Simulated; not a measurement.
**How far is this Al2Ni3 from the hull?**

Theory: DFT PBE, scalar-relativistic, plane waves, PAW. All cells share a 420 eV cutoff and Γ-centred k meshes spaced at most about 0.3 Å⁻¹ (about 0.25 or finer for metals, 2π included). Cells run with spin keep no moment; the others have no spin polarisation.

Formation energies are uncorrected and refer to the elements' standard structures at the same level.

Temperature and zero-point effects are left out.

The competitors are the elements and 8 reference phases of this chemical system (from databases or known types: Al2Ni3, Al3Ni, Al3Ni2, Al3Ni5, Al4Ni3, AlNi, AlNi2, AlNi3), relaxed at the same level; other known phases may be missing.

The candidate was reached from: Al and Ni ordered on fcc sites.

```cif
data_structure
_symmetry_space_group_name_H-M 'R-3m:H'
_symmetry_Int_Tables_number 166
_cell_length_a 2.6822
_cell_length_b 2.6822
_cell_length_c 29.3773
_cell_angle_alpha 90.000
_cell_angle_beta 90.000
_cell_angle_gamma 120.000
_cell_volume 183.03
loop_
_atom_site_label
_atom_site_type_symbol
_atom_site_symmetry_multiplicity
_atom_site_Wyckoff_symbol
_atom_site_fract_x
_atom_site_fract_y
_atom_site_fract_z
_atom_site_occupancy
Al1 Al 6 c 0.66667 0.33333 0.23336 1
Ni1 Ni 6 c 0.00000 0.00000 0.29931 1
Ni2 Ni 3 b 0.33333 0.66667 0.16667 1
```

The lowest competing mixture at this composition:

```csv
phase,space group,source,share of atoms,ΔE_f (eV/atom)
Al3Ni5,Cmmm (No. 65),Materials Project,0.8000,-0.562
AlNi,P4/mmm (No. 123),Materials Project,0.2000,-0.653
```

Question: What are the hull's energy here, the candidate's formation energy and its margin?

Answer: The hull lies at -0.580 eV/atom, the weighted sum of the last column. The candidate has -0.304 eV/atom, which is 0.28 eV/atom above it. The candidate matches no cell in the subsets of the Crystallography Open Database and the Materials Project at hand. A phase this far over the hull is unlikely to be made.
